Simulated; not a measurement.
Calculated Sn-119 Mössbauer parameters for Ca7SnN6

Cell: a Materials Project structure (computed, not necessarily an observed phase), atoms as given.

Space group Ibam (No. 72); a = 6.3807, b = 11.8485, c = 12.7763 Å.

```
site  Wyckoff  site symmetry       x       y       z
 Ca1       8j            ..m  0.2157  0.4524  0.5000
 Ca5      16k              1  0.3771  0.2776  0.1267
Ca13       4b            222  0.0000  0.5000  0.2500
  Sn       4a            222  0.0000  0.0000  0.7500
 N17      16k              1  0.2973  0.3855  0.3236
 N25       8j            ..m  0.1208  0.3483  0.0000
```

One atom of each set is listed; the run and its k-mesh use a cell of 28 atoms with edges of 9.28, 9.28, 9.28 Å.

Level of theory: DFT, PBE, plane waves and PAW, scalar-relativistic, 420 eV cutoff, Γ-centred 5×5×5 k-points, Fermi–Dirac smearing 0.02 eV.

Isomer shifts (against SnO₂) follow from the electron density at the nucleus, δ = α(ρ − ρ₀), with α = 0.099 mm s⁻¹ a₀³ and ρ₀ = 183191.44 a₀⁻³ from a line fitted to 8 measured compounds at this level of theory (rms miss 0.12 mm/s). ΔE_Q = ½eQV_zz(1 + η²/3)^½ with Q = -0.132 b for the 23.9 keV state.

Question: Where do the absorption lines lie?

Answer: Sn (2 atoms a cell): δ = 0.91, |ΔE_Q| = 0.89 mm/s, a doublet at 0.46 and 1.35 mm/s.

Without spin–orbit coupling (the program notes it for Sn) the gradients can shift by some per cent, and by up to a factor of two, as the program warns.

The run took 2.9 min of wall time (5.7 min of CPU time) and 1.9 GiB at its peak, on 2 threads of Intel Xeon Processor @ 2.50GHz (Skylake/Cascade Lake) (x86_64; 62 cores open to the job, memory cap 5.0 GiB, no GPU), a shared host with a load of 0.9 a core.
